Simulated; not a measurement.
**Formation energy of antifluorite-structured Pa2S**

Method: PBEsol, scalar-relativistic; collinear spin; PAW, 420 eV, 8×8×8 k-mesh, Gaussian smearing of 0.05 eV; PAW files: the program's generated set soft_2.

This is a trial structure made by placing the elements on a prototype's sites, so it needn't be the stable form.

Symmetry: Fm-3m, No. 225, cubic system. Conventional cell: a = 6.439 Å, b = 6.439 Å, c = 6.439 Å, α = 90.00°, β = 90.00°, γ = 90.00°. Around Pa (site symmetry -43m) lie 4 S at 2.79 Å. Around S (site symmetry m-3m) lie 8 Pa at 2.79 Å. (Shells end 15 % past the nearest neighbour.)

The elements were computed in their standard states with the same datasets, cutoff and functional (metals past bismuth relaxed, though not below 94.5 % of their measured volumes, the rest of the way estimated from pressure and bulk modulus). Absolute energies hang on the potentials; compare differences alone.

Energy of the relaxed cell (3 atoms, smearing extrapolated to zero): -27819.707 eV. Elements, in eV/atom: Pa -13466.883, S -884.892.

**Question.** What is the formation energy?

**Answer.** [-27819.707 − (2 × -13466.883 + 1 × -884.892)] / 3 = -0.35 eV/atom, or -34 kJ per mole of atoms.

The value is for 0 K, without zero-point energy. Uncorrected semilocal values for oxides, chalcogenides and halides often miss by tenths of an eV an atom. A negative value shows stability against the elements alone, not against other compounds or structures.

Spin–orbit coupling, which matters for such heavy elements, is left out. The starting moments died out; a magnetic state reached from other starts isn't excluded. A displaced or strained copy of the relaxed cell lay 1.4 meV/atom lower, so the structure isn't a true minimum at this level, unless the mesh, which matters in a metal, makes it so.

Timing: 6 of the runs behind this (inputs of 3 atoms) needed 4.9 to 13 s of wall time each (median 5.7 s), on 4 threads of Arm Neoverse V2. Launch command: `dft run input.yaml --threads 4 --pin off --max-ram 4096MiB --backend cpu --events-out ev --progress --plain --runs-dir out`. The hosts were shared with other jobs. The program was a development build.
